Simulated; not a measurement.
CaO (zinc blende, F-43m) under volume change, DFT-r²SCAN with PAW potentials, scaled uniformly.

```
V (Å³/atom)  E − E(relaxed) (meV/atom)  P (GPa)  gap on the k-mesh (eV)
-----------  -------------------------  -------  ----------------------
16.120                            43.3     9.42                    4.12
16.651                            18.2     5.79                    4.00
17.183                             4.3     2.67                    3.89
17.714                             0.0     0.00                    3.78
18.246                             3.9    -2.30                    3.67
18.777                            14.9    -4.27                    3.57
19.309                            31.9    -5.97                    3.47
```

Task: What does a third-order Birch–Murnaghan fit give for V₀, B₀ and B′?

Result: V₀ = 17.71 Å³/atom, B₀ = 82.5 GPa, B′ = 4.1.

Task: How does the gap respond to pressure near equilibrium?

Result: dE_g/d ln V ≈ -3.6 eV, so dE_g/dP = −(dE_g/d ln V)/B₀ ≈ 44 meV/GPa (for the gap sampled on this mesh).

The start of the workflow was typed in or built on a structure type; neither database checked (COD, Materials Project) lists it. It is not the phase usual at ambient conditions (space group No. 225). The cell was relaxed with r²SCAN under the symmetry of its start; whether a distortion lowers the energy is not shown.

Potentials: the earlier of the program's two PAW sets. The files were generated under PBE; for other functionals the program regenerates the frozen cores, and for LDA and PBEsol the local potential too.
